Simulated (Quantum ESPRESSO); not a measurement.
Field gradients of MgS from a PBE PAW density (pw.x of a modified build of Quantum ESPRESSO, JTH datasets) with the all-electron reconstruction of Petrilli and co-workers. The input of pw.x:

```
&CONTROL
  calculation = 'scf'
  prefix = 'x'
  pseudo_dir = './pseudo'
  outdir = './out'
  tprnfor = .true.
/
&SYSTEM
  ibrav = 0
  nat = 4
  ntyp = 2
  ecutwfc = 40
  ecutrho = 160
  occupations = 'fixed'
  nbnd = 20
/
&ELECTRONS
  conv_thr = 1e-11
/
ATOMIC_SPECIES
Mg 24.305 Mg.GGA_PBE-JTH.UPF
S 32.060 S.GGA_PBE-JTH.UPF
CELL_PARAMETERS angstrom
    4.034619820466     0.000000000000     0.000000000000
   -2.017309910233     3.494083259135     0.000000000000
    0.000000000000     0.000000000000     6.432290000000
ATOMIC_POSITIONS crystal
Mg     0.666667000000     0.333333000000     0.501968625093
Mg     0.333333666667     0.666666333333     1.001968625093
S      0.333333666667     0.666666333333     0.379240000000
S      0.666667000000     0.333333000000     0.879240000000
K_POINTS automatic
6 6 4 0 0 0
```
The cell was made here from a computed Materials Project entry: Mg1 and its equivalents moved by 0.04 Å along (0.00, 0.00, 1.00), space group kept. The parent is MgS in P6₃mc; whether this form has been observed was not checked. Stability against distortions was not tested.

Vzz is the sum of three terms, each taken along its main axis: the smooth valence density, the ions (nucleus and frozen core) with the augmentation charges of all other spheres, and the all-electron minus smooth density in the atom's own sphere. The split hangs on the datasets.  Cores are frozen. Against all-electron runs on small test molecules, this scheme's |Vzz| missed by −3 % on S.

```tsv
site	smooth valence density	ions and other spheres	own sphere	Vzz (a.u.)
S (atoms 3, 4)	-0.009	0.007	(withheld)	(withheld)
```

**Question.** What belongs in the gaps?

**Answer.** 
- S (atoms 3, 4), own sphere: -0.026
- S (atoms 3, 4), Vzz (a.u.): -0.028
